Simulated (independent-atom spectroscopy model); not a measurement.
Data sheet for V₂Pb₃O₈ from an independent-atom model

Density 6.684 g/cm³ (from a cell in the Crystallography Open Database); formula mass 852 g/mol; mass fractions V 12.0 %, Pb 73.0 %, O 15.0 %.

**Photoelectron survey.** Simulated without chemical shifts from Dirac-Slater cross sections, dipole angular factors and TPP-2M paths; analyser transmission is flat. The TPP-2M gap parameter is set to 0, which shortens the paths if the solid is an insulator. Listed are full shells bound by more than 14 eV, with kinetic energy above 150 eV and area above 1 % of the strongest (a doublet is listed only if both partners pass the cuts on binding and kinetic energy, and then whole if its stronger partner passes 1 %); Auger lines and the 2s levels of N, O and F are left out, and shallow levels are bands in real solids.

Conditions: photon energy 1486.7 eV, 54.7° between source and analyser.

```tsv
binding energy (eV)	assignment	relative intensity
18.1	Pb 5d5/2	13.3
20.7	Pb 5d3/2	9.4
37.2	V 3p	5.5
66.3	V 3s	2.9
83.3	Pb 5p3/2	10.9
106.4	Pb 5p1/2	4.2
136.9	Pb 4f7/2	100.0
141.7	Pb 4f5/2	78.4
147.0	Pb 5s	4.3
412.2	Pb 4d5/2	87.1
434.3	Pb 4d3/2	58.3
512.1	V 2p3/2	25.6
519.8	V 2p1/2	13.2
532.0	O 1s	47.4
626.7	V 2s	13.6
643.5	Pb 4p3/2	35.8
761.9	Pb 4p1/2	10.6
891.8	Pb 4s	8.7
```

**Electron-excited X-ray lines.** Line intensities are computed for a thin foil, without absorption or detector efficiency. Only a fixed set of main lines is modelled (Kα, Kβ; from Sc Lℓ, Lη, Lα, Lβ1-4,6,15, Lγ1-3; from Gd Mα and Mβ, which are rough), and Siegbahn partners within 80 eV are merged at their weighted mean. Lines under 0.5 % are left out.

Conditions: 300 keV beam, spectrum up to 20 keV.

```csv
energy (keV),assignment,relative intensity
0.446,V Lℓ,3.9
0.454,V Lη,1.3
0.511,"V Lα1,2",15.6
0.518,V Lβ1,5.4
0.525,"O Kα1,2",81.8
0.590,"V Lβ3,4",1.4
2.347,"Pb Mα1,2",100.0
2.444,Pb Mβ,51.8
4.950,"V Kα1,2",43.2
5.427,"V Kβ1,3",5.7
9.184,Pb Lℓ,3.5
10.450,Pb Lα2,6.7
10.551,Pb Lα1,58.9
11.349,Pb Lη,0.62
12.142,Pb Lβ6,0.85
12.307,Pb Lβ4,3.0
12.614,Pb Lβ1,22.9
12.620,"Pb Lβ2,15",12.6
12.794,Pb Lβ3,3.2
14.765,Pb Lγ1,4.7
15.097,Pb Lγ2,0.77
15.216,Pb Lγ3,0.91
```

**Core-loss edges.** Calculated core-loss signals from Born partial cross sections, each subshell integrated from its own tabulated edge; fine structure, white lines and giant resonances are missing. Listed are K, p, d and f edges from 35 to 3200 eV; where a pair is split by more than 0.35 of the window only the lower edge is given, and overlap of windows is ignored.

Conditions: 80 keV beam, collection semi-angle 10 mrad, window 50 eV.

```tsv
edge (eV)	assignment	relative intensity	cross section (b)
37	V M2,3	100.0	53400
83	Pb O3	64.3	22900
137	Pb N6,7	15.1	5380
412	Pb N5	1.6	556
512	V L2,3	5.5	2920
532	O K	6.0	808
644	Pb N3	0.68	242
2484	Pb M5	0.042	15.1
```

**X-ray optical constants.** With n = 1 − δ + iβ, δ and β are computed by summing Henke factors over the formula unit; they are rough near edges. The attenuation length counts photoabsorption alone, and no critical angle is given where β exceeds 0.3 δ.

| hν (eV) | δ | β | attenuation length (μm) | critical angle (°) |
| --- | --- | --- | --- | --- |
| 177 | 1.403e-02 | 3.368e-03 | 0.166 | 9.60 |
| 183.3 | 1.289e-02 | 3.104e-03 | 0.173 | 9.20 |
| 392.4 | 2.725e-03 | 1.868e-03 | 0.135 | – |
| 929.7 | 9.583e-04 | 4.566e-04 | 0.232 | – |
| 1740 | 3.048e-04 | 6.379e-05 | 0.889 | 1.41 |
| 2130 | 1.960e-04 | 3.273e-05 | 1.42 | 1.13 |
| 3170 | 9.748e-05 | 3.265e-05 | 0.953 | – |
| 6403.8 | 2.736e-05 | 3.567e-06 | 4.32 | 0.424 |
| 20300 | 2.786e-06 | 1.970e-07 | 24.7 | 0.135 |

The total electron density is 1.68 per Å³.
